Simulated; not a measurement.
La as a free-standing sheet: computed properties

La:
```xyz
4
Lattice="6.4489 0.0000 0.0000 0.0000 6.4489 0.0000 0.0000 0.0000 26.0000" Properties=species:S:1:pos:R:3 pbc="T T F"
La     1.1393     4.3637    13.0000
La     5.3097     2.0852    13.0000
La     2.0852     1.1393    13.0000
La     4.3637     5.3097    13.0000
```
The layer is periodic in x and y and isolated along z.

Method: the unnamed program at the PBE level (PAW). Lattice and atoms are relaxed at this level; other levels are named.

Structure:

```json
{
 "In-plane lattice": "a = 6.449 Å",
 "distance_between_the_outermost_nuclei": "0.00 Å"
}
```

Electronic structure:

```json
{
 "electronic_character": "metallic",
 "work_function": "3.20 eV",
 "Gap with spin–orbit coupling": "none"
}
```

Space group P4/mbm. The layer was typed in or built on a layer type; whether it exists free-standing was not checked. It is flat by the symmetry kept. The PBE relaxation kept the symmetry of its start; whether a distortion lowers the energy is not shown. Scalar-relativistic: spin–orbit coupling is off unless named, which matters more the heavier the elements.

Potentials: the later of the program's two PAW sets.
